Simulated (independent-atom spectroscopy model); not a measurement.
## X-ray reflectivity of MoSe₂ / Al₂O₃

Simulated: specular X-ray reflectivity by Parratt recursion with Névot-Croce roughness and Henke factors; no beam divergence or background; θ is the grazing angle of incidence, not 2θ. Photon energy 8047.8 eV; layers from the top.

| layer | density (g/cm³) | thickness (nm) | roughness of its top (nm) |
| --- | --- | --- | --- |
| MoSe₂ | 6.83 | 5.04 | 0.69 |
| Al₂O₃ | 3.95 | substrate | 0.11 |

| θ (°) | log₁₀ R |
| --- | --- |
| 0.1 | -0.01 |
| 0.15 | -0.02 |
| 0.2 | -0.03 |
| 0.25 | -0.05 |
| 0.3 | -0.34 |
| 0.35 | -0.69 |
| 0.4 | -0.94 |
| 0.45 | -1.16 |
| 0.5 | -1.37 |
| 0.55 | -1.58 |
| 0.6 | -1.80 |
| 0.65 | -2.03 |
| 0.7 | -2.27 |
| 0.75 | -2.55 |
| 0.8 | -2.85 |
| 0.85 | -3.19 |
| 0.9 | -3.55 |
| 0.95 | -3.83 |
| 1 | -3.89 |
| 1.05 | -3.80 |
| 1.1 | -3.70 |
| 1.15 | -3.64 |
| 1.2 | -3.63 |
| 1.25 | -3.64 |
| 1.3 | -3.69 |
| 1.35 | -3.76 |
| 1.4 | -3.87 |
| 1.45 | -4.00 |
| 1.5 | -4.16 |
| 1.55 | -4.35 |
| 1.6 | -4.60 |
| 1.65 | -4.90 |
| 1.7 | -5.30 |
| 1.75 | -5.79 |
| 1.8 | -6.01 |
| 1.85 | -5.70 |
| 1.9 | -5.43 |
| 1.95 | -5.26 |
| 2 | -5.16 |
| 2.05 | -5.11 |
| 2.1 | -5.10 |
| 2.15 | -5.12 |
| 2.2 | -5.16 |
| 2.25 | -5.22 |
| 2.3 | -5.30 |
| 2.35 | -5.39 |
| 2.4 | -5.49 |
| 2.45 | -5.59 |
| 2.5 | -5.69 |
| 2.55 | -5.76 |
| 2.6 | -5.82 |
| 2.65 | -5.85 |
| 2.7 | -5.87 |
| 2.75 | -5.88 |
| 2.8 | -5.89 |
| 2.85 | -5.90 |
| 2.9 | -5.91 |
| 2.95 | -5.93 |
| 3 | -5.96 |
| 3.05 | -5.99 |

The reflectivity stays below one half from 0.3° on. Away from its ends the grid shows 2 minima deeper than 0.02 in log₁₀ R, and log₁₀ R is -6.0 at 3.05°.
